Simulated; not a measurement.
Consider the following.

ZnS:
```xyz
2
Lattice="0.0000 2.6782 2.6782 2.6782 0.0000 2.6782 2.6782 2.6782 0.0000" Properties=species:S:1:pos:R:3 pbc="T T T"
Zn     0.0000     0.0000     0.0000
S      4.0173     4.0173     4.0173
```

This is the PBEsol-relaxed structure.

Q: All from plane-wave PAW PBEsol, unless another level is named. Predict the Born charges (a third of the trace).

A: Zn +1.94, S -1.94 e.

Q: And the magnitude of the largest static χ(2) component?

A: 23 pm/V.

Q: Next, the electronic dielectric constant ε∞ (DFPT)?

A: 6.08.

Space group F-43m (zinc blende). The cell was relaxed with PBEsol under the symmetry of its start.

Potentials: the earlier of the program's two PAW sets. The files were generated under PBE; for other functionals the program regenerates the frozen cores, and for LDA and PBEsol the local potential too.
